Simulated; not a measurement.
NaLiICl (P4/mmm) from a database structure, relaxed with r2SCAN, was run under altered settings. All numbers are computed, without spin polarisation but where a row says otherwise.

```
Na Li I Cl
1.0
     4.06658    0.00000    0.00000
     0.00000    4.06658    0.00000
     0.00000    0.00000    6.13919
Na Li I Cl
1 1 1 1
Direct
  0.50000 0.50000 0.50000
  0.00000 0.00000 0.00000
  0.50000 0.50000 0.00000
  0.00000 0.00000 0.50000
```

The base run's other keys:
```yaml
kpoints:
  mp_grid: { grid: [4, 4, 2] }
hamiltonian:
  xc: hse06
scf:
  occupations: { method: fixed }
  n_extra_bands: 5
```

It takes 11 iterations with 1989 plane waves at 420 eV and 12 k points, and leaves a mean stress of +0.20 GPa. The gap over this mesh is 5.325 eV. It ran on 4 threads of Intel(R) Xeon(R) Platinum 8259CL CPU @ 2.50GHz (Skylake/Cascade Lake) (shared host).

Outcomes, with energy and stress as changes against the base:
```csv
setting,outcome,ΔF (meV/atom),Δ mean stress (GPa),gap on the mesh (eV),iterations,wall time
hamiltonian.xc: wpbeh,converged,–,0.0,5.221,11,23 s
scf.exx.singularity: regularized,converged,+0.7,0.0,5.325,11,24 s
"PBE hybrid, exx coeff 0.3, omega 0.3 1/Å",converged,–,0.0,5.288,11,23 s
scf.occupations: fermi_dirac 0.5,converged,-0.8,0.0,5.325,10,23 s
```
A dash marks a value that wasn't obtained or can't be compared. Stress is positive in compression. The base took 18 s. The base's mesh is coarse for a hybrid, so its own values aren't converged.

- hamiltonian.xc: wpbeh. The mean stress moves by 0.0 GPa and the gap on the mesh by -0.104 eV (to 5.221). It's another functional on the same cell, so totals aren't comparable.
- PBE hybrid, exx coeff 0.3, omega 0.3 1/Å. That is 30 % exact exchange, screened with ω = 0.3 1/Å, against HSE06's 25 % screened at 0.208 1/Å. The mean stress moves by 0.0 GPa and the gap on the mesh by -0.037 eV (to 5.288). Totals of different functionals aren't comparable.

Within 1 meV an atom, 0.1 GPa and 0.005 eV of the base stay: scf.exx.singularity: regularized; scf.occupations: fermi_dirac 0.5.

No spin-orbit coupling is included; it can move band edges with weight on the heavy atoms by tenths of an eV.

The program warns that its thresholds are loose for a hybrid's stress.

The meshes of the hybrids are coarse, so their gaps aren't converged to the digits shown.
